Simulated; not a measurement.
**AlB2-type PaOs2**

Computed with an electronic-structure code (plane waves, PAW, 420 eV cutoff): PBEsol, scalar-relativistic, collinear spin, Γ-centred 8×8×8 mesh, 0.05 eV Gaussian smearing; PAW files: the program's generated set soft_2.

```cif
data_structure
_symmetry_space_group_name_H-M 'P 1'
_symmetry_Int_Tables_number 1
_cell_length_a 4.2604
_cell_length_b 4.2604
_cell_length_c 3.7637
_cell_angle_alpha 90.000
_cell_angle_beta 90.000
_cell_angle_gamma 120.000
_cell_volume 59.16
loop_
_atom_site_label
_atom_site_type_symbol
_atom_site_fract_x
_atom_site_fract_y
_atom_site_fract_z
_atom_site_occupancy
Pa1 Pa 0.00000 0.00000 0.00000 1
Os1 Os 0.33333 0.66667 0.50000 1
Os2 Os 0.66667 0.33333 0.50000 1
```

The cell came from substitution into a structure type; no database entry of this phase was matched, which doesn't show that none exists.

Magnetic state: non-magnetic, site spin moments none.

Cell and atoms are those of this level's equilibrium.

Path: Γ–M–K–Γ–A–L–H–A | L–M | H–K, with Γ = (0.000, 0.000, 0.000), M = (0.500, 0.000, 0.000), K = (0.333, 0.333, 0.000), A = (0.000, 0.000, 0.500), L = (0.500, 0.000, 0.500), H = (0.333, 0.333, 0.500) in reciprocal vectors of the calculation's cell.

Task: Is it a metal or an insulator, and if it has a gap, where are the band edges on this path?

Result: A metal: bands cross the Fermi level.

Bands as a text map, energy in eV from the Fermi level (dashes), each leg drawn with the same width, + spin up, o spin down, # both:
```
  3.71 |   #  #########          #      # # #        ##       ## ##    ####
  3.43 |    ###    #   ####              #   #  #####           ## #### #  
  3.14 |   ######   #  ####     #             ###  # #       # #### # #  # 
  2.86 |  # #    ### ##   ##              # ####    #       # #           #
  2.57 |   ##  #    ####    #  ##          ###  #  #      #########  #    #
  2.29 |### ### ##   # ##  # ##  #         ##    ##       ###      ###   # 
  2.00 |######    ###    #######          #  ######          #     ## ###  
  1.71 |###   ########### #############  #     ######  ###  #   ###########
  1.43 | ####    #   ###   ##     #  ###########   ###### ###  #         ##
  1.14 |# ################## #########################################    #
  0.86 |##############################    ############   ##################
  0.57 |      #### ##  ##       #   ############    #########  #### #  ##  
  0.29 |       ####     #          ################################# ###   
  0.00 |------#######--#-#-------###---################---###########------
 -0.29 |    ##      ###   #     #        ######### ###    #####           #
 -0.57 |   ##          #####   #  #     #  ##  ###### #   ###      #   ### 
 -0.86 | ##  #           ## # #  #     # #                   #      # #    
 -1.14 |#  #          #      #     #  # # #####     #  #  ###        #   ##
 -1.43 |  #   #      #  #  #    #   ## ##########  # ## #########          
 -1.71 |  ###  ###  #  ######  #      ##      # ## #  ##     # # ## ##     
 -2.00 |##   #    ##        ###  ######  #     # ## ## ###    #    #  #    
 -2.29 |##    #######  #   ######               ## ###        ##### ## #   
 -2.57 |# #   #  ### #  ###  ##         #      #               #      # ## 
 -2.86 | # ### ##  #####       #       #      #     # #         ###    ####
 -3.14 | ## ###  #### ###   #   #   ###      #         ###                #
 -3.43 |####     #  ## ########  # #  ##  ###        ###  #####          # 
 -3.71 |  ###     ##     ###   #  #  #  ##           ## #      ##       #  
 -4.00 |     #####       ##     #  #######   ####  #######       ##    #   
        Γ      M      K      Γ      A      L      H      AL       MH      K
```

With 45 valence electrons in the calculation's cell and no magnetic order, the bands, two electrons each, can't all be full or empty: band theory demands a metal. (Only strong correlation, outside this picture, could make a Mott insulator of it.)

These numbers lack spin–orbit coupling. The starting moments died out; a magnetic state reached from other starts isn't excluded.

Cost: the run behind this (3 atoms in its input, 2 SCF iterations) needed 30 s of wall time on 4 threads (processor not recorded). Command: `dft run input.yaml --threads 4 --pin off --max-ram 4096MiB --backend cpu --events-out ev --progress --plain --runs-dir out`. The program was a development build.
